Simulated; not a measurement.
## Rb₃Sc₂N₃: a first pass over candidate cells

Method: DFT PBE, scalar-relativistic, plane waves, PAW. The screen uses 420 eV, coarse Γ-centred meshes (up to 0.6 Å⁻¹ on the start cell), Gaussian smearing of 0.15 eV, tolerances of 0.08 eV/Å and 0.8 GPa and 16 steps at most, with the symmetry of each start kept. No spin polarisation. Energies are free energies per atom, good to about 0.1 eV/atom between metallic cells, end volumes are rough, and groups of ends are read at 0.1 Å.

The candidates are structure types from databases with the species swapped and random cells on Wyckoff sites, with guessed sizes.

```csv
#,made from,sites,V start (Å³/atom)
1,random sites (P-1),"Rb 2i, 1d; Sc 1h, 1f; N 2i, 1b",25.1
2,random sites (P-3m1),"Rb 2d, 1b; Sc 2d; N 3f",26.5
3,random sites (Pm-3m),"Rb 3c; Sc 1b, 1a; N 3d",26.6
4,random sites (P6mm),Rb 3c; Sc 2b; N 3c,23.5
5,random sites (P-6m2),"Rb 1e, 1f, 1c; Sc 2g; N 1a, 1b, 1d",26.6
6,random sites (P3m1),"Rb 1c, 1c, 1a; Sc 1a, 1a; N 1b, 1b, 1b",27.0
7,random sites (P6/mmm),Rb 3f; Sc 2d; N 3g,28.7
8,random sites (R-3m),Rb 9e; Sc 6c; N 9d,26.7
9,Zr2Zn3Ga3 cell (Pmmm),"Rb 2t, 1d; Sc 2q; N 1b, 1g, 1e",24.2
10,Mn3Fe3Ge2 cell (P-6m2),"Rb 3j; Sc 1b, 1e; N 3k",21.2
11,random sites (P4mm),"Rb 2c, 1b; Sc 2c; N 2c, 1b",28.0
12,random sites (P6/mmm),Rb 3f; Sc 2e; N 3g,26.9
13,random sites (Cmmm),"Rb 4e, 2c; Sc 4g; N 4g, 2a",28.0
14,Ce2Pd3Rh3 cell (Pmmm),"Rb 2t, 1g; Sc 2q; N 1e, 1d, 1b",23.5
15,Nb3V3Ir2 cell (R32),Rb 9d; Sc 6c; N 9e,25.8
16,K3Ag3As2 cell (R-3m),"Rb 3b, 6c; Sc 6c; N 9e",24.9
17,Nb3Al2Mo3 cell (R32),Rb 9e; Sc 6c; N 9d,24.2
18,random sites (P3m1),"Rb 1c, 1a, 1a; Sc 1b, 1c; N 3d",27.0
19,random sites (P6/mmm),"Rb 2c, 1a; Sc 2d; N 3f",24.9
20,random sites (P321),"Rb 3e; Sc 2c; N 2d, 1b",29.1
21,Tb2In3Sn3 cell (Pmmm),"Rb 2t, 1e; Sc 2q; N 1g, 1b, 1d",23.7
22,Ti3In3Rh2 cell (P-62m),Rb 3g; Sc 2c; N 3f,23.6
23,random sites (R-3m),"Rb 9d; Sc 3b, 3a; N 9e",28.2
24,random sites (P-1),"Rb 1b, 1a, 1e; Sc 2i; N 1f, 1d, 1c",28.1
25,Ti3In3Rh2 cell (P-62m),Rb 3f; Sc 2c; N 3g,23.6
26,Pr2Tl3In3 cell (Pmmm),"Rb 1e, 1d, 1b; Sc 2q; N 2t, 1g",22.9
27,random sites (P6/mmm),"Rb 3g; Sc 1a, 1b; N 3f",24.4
```

**Question.** Which candidates end lowest after the short relaxation, and how do the others rank?

**Answer.** The lowest end, though stopped early, has space group P-3m1 (No. 164) and 35.0 Å³/atom; only candidate 2 reaches it. The lowest start before relaxing, candidate 8, ends close behind. 3 other ends lie within 0.1 eV/atom of it, so the top isn't resolved yet.

| # | E start (eV/atom) | E end (eV/atom) | end group | V end (Å³/atom) | finished | same end as |
| --- | --- | --- | --- | --- | --- | --- |
| 2 | 1.32 | 0.00 | P-3m1 | 35.0 | stopped early | - |
| 8 | 0.08 | 0.04 | R-3m | 25.4 | yes | - |
| 22 | 2.61 | 0.05 | P-62m | 25.0 | yes | - |
| 16 | 1.49 | 0.06 | R-3m | 29.8 | yes | - |
| 1 | 2.14 | 0.11 | P-1 | 20.4 | stopped early | - |
| 6 | 2.04 | 0.33 | P3m1 | 18.3 | stopped early | - |
| 7 | 0.51 | 0.35 | P6/mmm | 34.1 | yes | - |
| 4 | 1.02 | 0.36 | P6/mmm | 34.4 | yes | 7 |
| 15 | 2.01 | 0.44 | R32 | 26.8 | yes | - |
| 17 | 1.96 | 0.45 | R32 | 25.9 | yes | 15 |
| 24 | 2.28 | 0.61 | P-1 | 21.3 | stopped early | - |
| 25 | 1.13 | 0.72 | P-62m | 16.6 | yes | - |
| 11 | 2.83 | 0.75 | P4mm | 25.6 | yes | - |
| 13 | 2.33 | 0.84 | Cmmm | 56.8 | stopped early | - |
| 9 | 2.06 | 0.86 | Pmmm | 22.1 | stopped early | - |
| 21 | 1.99 | 0.86 | Pmmm | 22.4 | stopped early | 9 |
| 14 | 1.92 | 0.87 | Pmmm | 22.1 | stopped early | 9 |
| 5 | 1.31 | 0.89 | P-6m2 | 30.1 | yes | - |
| 18 | 2.00 | 0.90 | P3m1 | 35.2 | stopped early | - |
| 26 | 2.03 | 0.95 | Pmmm | 19.4 | yes | - |
| 10 | 2.14 | 1.19 | P-6m2 | 26.9 | stopped early | - |
| 20 | 2.72 | 1.67 | P-3m1 | 39.8 | stopped early | - |
| 3 | 1.92 | 1.75 | Pm-3m | 19.5 | yes | - |
| 23 | 2.16 | 1.75 | R-3m | 19.9 | yes | - |
| 12 | 2.52 | 2.31 | P6/mmm | 23.8 | yes | - |
| 27 | 2.61 | 2.39 | P6/mmm | 23.7 | yes | - |
| 19 | 3.24 | 2.66 | P6/mmm | 35.9 | yes | - |

Energies count from the lowest end; groups are read at 0.1 Å. Cells stopped early, at the step cap or the time limit, are upper bounds. Ends are matched loosely, so a merged end can be a slightly distorted copy, and ends listed apart can be strained forms of one structure.

The runs shown took about 45 CPU minutes on Arm Neoverse N1, a shared host. Some candidate types were left out of the draw beforehand, so a known form may be missing.
